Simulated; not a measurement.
Unnamed-code input:

Unnamed-code input:
```yaml
crystal:
  lattice:
    - [3.4391911962, 0.0, 0.0]
    - [-1.7195955981, 2.9784269444, 0.0]
    - [0.0, 0.0, 5.6666427066]
  atoms:
    - { symbol: Be, position: [0.3333333333, 0.6666666667, 0.9995697336] }
    - { symbol: S, position: [0.6666666667, 0.3333333333, 0.1254302664] }
    - { symbol: Be, position: [0.6666666667, 0.3333333333, 0.4995697336] }
    - { symbol: S, position: [0.3333333333, 0.6666666667, 0.6254302664] }
kpoints:
  mp_grid: { grid: [9, 9, 5] }
  band_path:
    path:
      - [[0.0, 0.0, 0.0], [0.5, 0.0, 0.0], [0.3333333333, 0.3333333333, 0.0], [0.0, 0.0, 0.0], [0.0, 0.0, 0.5], [0.5, 0.0, 0.5], [0.3333333333, 0.3333333333, 0.5], [0.0, 0.0, 0.5]]  # Γ-M-K-Γ-A-L-H-A
      - [[0.5, 0.0, 0.5], [0.5, 0.0, 0.0]]  # L-M
      - [[0.3333333333, 0.3333333333, 0.5], [0.3333333333, 0.3333333333, 0.0]]  # H-K
      - [VBM, CBM]
    npoints: 12
basis: { xc_grid: 2 }
hamiltonian:
  xc: pbe
  pseudopotentials: { paw: { folder: ./paw }, kind: paw }
scf:
  n_extra_bands: 8
  convergence: { dr2_threshold: 0.0000000001 }
  occupations: { method: fixed }
checkpoint: { write: static.run }
output:
  forces: true
  stress: true
  eigenvalues: true
  cutoff_correction: 700 eV
  dos:
    e_range: [-15.0, 12.0]
    de: 0.05
    nscf_kmesh: { grid: [14, 14, 8] }
    projected: { site_lists: { cell: [Be, S] } }
```

Output (shortened):

```
Pseudopotentials: kind: paw
Pseudopotential: Be, paw, valence charge 2
Pseudopotential: S, paw, valence charge 6
Functional definition: PBE
Crystal: 4 atoms, lattice volume = 58.046 Å³
Basis set: ecut = 420 eV, 1123 PW (Γ), exchange–correlation on 48×48×80 points (8 copies of the dense FFT grid, shifted against one another)
Bands: 16, of which v1, the nominal top of the filled ones, is band 8 counted from 1 (7 counted from 0)
Symmetry: 12 space group operations
Space group: P63mc (ITA 186), of the structure as read, at distance tolerance 3.9e-5 Å
k-points: 36 of 405 (time reversal used)
Initial density: superposition of atomic densities (chi_scale 0.1, normalization cell, long waves kept (reshape's long-wave potential 0.00 eV rms))
Initial wavefunctions: pseudopotential atomic-orbital guess
Eigensolver: davidson
Functional: x = pbe(κ = 0.804, μ = 0.2195149727645171), c = pbe(β = 0.06672455060314922)
SCF iter   1: F=—  HF=-1994.169236 eV  |F-HF|=—  |Δ(HF+E_count)|=         —  Δρ=4.26e-2  dr2=1.02e0  ethr=3.10e-3  ⟨swp⟩=5.9  Hψ=3295  notcnv=0  defer=190
all-band conjugate gradients solve this SCF's bands
preconditioner: auto → none
SCF iter   2: F=—  HF=-1993.931451 eV  |F-HF|=—  |Δ(HF+E_count)|=   2.38e-1  Δρ=1.90e-2  dr2=1.67e-1  ethr=3.10e-3  ⟨swp⟩=3.0  Hψ=1198  notcnv=0  defer=203
SCF iter   3: F=—  HF=-1993.909154 eV  |F-HF|=—  |Δ(HF+E_count)|=   2.23e-2  Δρ=3.79e-3  dr2=1.25e-2  ethr=1.05e-3  ⟨swp⟩=3.0  Hψ=820  notcnv=0  defer=210
SCF iter   4: F=—  HF=-1993.906123 eV  |F-HF|=—  |Δ(HF+E_count)|=   3.03e-3  Δρ=1.04e-3  dr2=4.78e-4  ethr=7.84e-5  ⟨swp⟩=2.0  Hψ=785  notcnv=0  defer=212
SCF iter   5: F=—  HF=-1993.906374 eV  |F-HF|=—  |Δ(HF+E_count)|=   2.52e-4  Δρ=2.25e-4  dr2=3.63e-5  ethr=2.99e-6  ⟨swp⟩=2.0  Hψ=847  notcnv=0  defer=212
SCF iter   6: F=—  HF=-1993.906357 eV  |F-HF|=—  |Δ(HF+E_count)|=   1.71e-5  Δρ=3.69e-5  dr2=1.01e-6  ethr=2.27e-7  ⟨swp⟩=2.8  Hψ=829  notcnv=0  defer=99
SCF iter   7: F=—  HF=-1993.906358 eV  |F-HF|=—  |Δ(HF+E_count)|=   1.01e-6  Δρ=3.81e-6  dr2=5.39e-9  ethr=6.31e-9  ⟨swp⟩=2.5  Hψ=876  notcnv=0  defer=86
SCF iter   8: F=—  HF=-1993.906358 eV  |F-HF|=—  |Δ(HF+E_count)|=   5.89e-9  Δρ=6.16e-7  dr2=2.67e-10  ethr=3.37e-11  ⟨swp⟩=2.0  Hψ=778  notcnv=0  defer=86
SCF iter   9: F=-1993.906358 eV  HF=-1993.906358 eV  |F-HF|=1.36e-12  |Δ(HF+E_count)|=  6.78e-11  Δρ=7.24e-8  dr2=3.72e-12  ethr=1.00e-12  ⟨swp⟩=11.8  Hψ=3962  notcnv=0
SCF 1 converged in 9 iterations: F = -1993.906358 eV  dr2 = 3.72e-12
NSCF: frozen V_eff on 28 k-points
NSCF: frozen V_eff on 28 k-points
NSCF: frozen V_eff on 28 k-points
NSCF: frozen V_eff on 22 k-points
NSCF: frozen V_eff on 11 k-points
NSCF: frozen V_eff on 14 k-points
NSCF: frozen V_eff on 8 k-points
NSCF: frozen V_eff on 6 k-points
NSCF: frozen V_eff on 3 k-points
NSCF: frozen V_eff on 124 k-points
NSCF: frozen V_eff on 120 k-points
SCF converged after 9 iterations
Free energy (F): -1993.906358 eV
Harris-Foulkes:  -1993.906358 eV  (|F-HF|=1.36e-12)
Internal energy: -1993.906358 eV  (E = F + TS)
E sigma→0 (E₀):  -1993.906358 eV
Estimated correction to a cutoff of 700 eV: -0.001030 eV
Fermi energy:    5.229145 eV
--- Per-component energies (eV) ---
  E_band       = 0.771932
  E_kinetic    = 253.999959
  E_local      = -245.243365  (includes V_loc(G=0)·N_el)
  E_nonlocal   = 76.088785
  E_hartree    = 72.875166
  E_xc         = -219.248255
  E_vxc        = -207.617243  (∫ρ·V_xc dr)
  E_paw        = -1334.756188  (= ΣΔE_a)
  E_vpaw       = -22.206512  (= ΣTr[D̂ρ^β])
  E_aug_tail   = -0.000001  (compensation charges beyond the density's cutoff)
  E_ewald      = -597.622458
  E_smearing   =  0.000000  (= −TS)
  E_closure    =  0.000000  (closes the sum)
  Σ components = -1993.906358   (vs F -1993.906358, Δ=0.00e0)
  [band-id]    e_kinetic+e_local+e_nonlocal+2·e_hartree+e_vxc+e_vpaw+e_augmentation_tail = 0.771954   (vs E_band 0.771932, Δ=2.27e-5)
--- Forces (eV/Å), atoms counted from 1 ---
  atom   1  Be     0.00000000     0.00000000    -0.00073400
  atom   2  S      0.00000000     0.00000000     0.00073260
  atom   3  Be     0.00000000     0.00000000    -0.00073400
  atom   4  S      0.00000000     0.00000000     0.00073260
  max |Σ_I F_I| component: 2.80e-6 eV/Å
--- Stress (GPa, compression-positive) ---
        0.000679       0.000000       0.000000
        0.000000       0.000679       0.000000
        0.000000       0.000000       0.003884
  P = ⅓ Tr σ = 0.0017 GPa (0.017 kbar)
  The stress holds the Pulay correction. Without it, at fixed plane waves, as pw.x and ABINIT print it: P = -0.0121 GPa
  The stress includes an estimate of the error left by incomplete SCF convergence (largest component  0.0000 GPa; it does not cover the PAW one-centre terms).
--- Band table (eV; the first three rows and the last of 36) ---
  k-point 0: bands = ["-8.4430", "-6.8972", "-0.5596", "4.1047", "4.1047", "5.0799", "5.2291", "5.2291", "10.3106", "10.6785", "10.6785", "10.7282", "11.2657", "12.6155", "12.6155", "15.7359"]
  k-point 1: bands = ["-8.3328", "-7.1039", "-0.0989", "4.1953", "4.1953", "4.2862", "5.1002", "5.1002", "10.3648", "10.8048", "10.8048", "10.9408", "11.7385", "12.3343", "12.3343", "16.1731"]
  k-point 2: bands = ["-8.0184", "-7.5609", "1.0977", "2.6922", "4.4461", "4.4461", "4.7888", "4.7888", "10.5218", "10.7524", "11.1761", "11.1761", "11.7407", "11.7407", "13.3212", "15.1067"]
  k-point 35: bands = ["-6.4434", "-6.4434", "0.4408", "0.4408", "0.9250", "1.4867", "3.5368", "3.5368", "10.8351", "10.8351", "10.9862", "12.8737", "14.4246", "14.4246", "15.4833", "15.8688"]
  band table: 16 of 16 bands, residual norms ≤ 1.0e-3 eV
```

Cost: very roughly 17 core-seconds on shared cores.

Space group P6_3mc (wurtzite). The start of the workflow was typed in or built on a structure type; neither database checked (COD, Materials Project) lists it. COD files the formula under space group No. 216, so this cell is another polymorph or a model. Its standing as an ambient phase is unchecked. Symmetry was held in the PBE relaxation; whether a distortion lowers the energy is not shown.

Potentials: the earlier of the program's two PAW sets.

The unnamed code is a plane-wave DFT program.
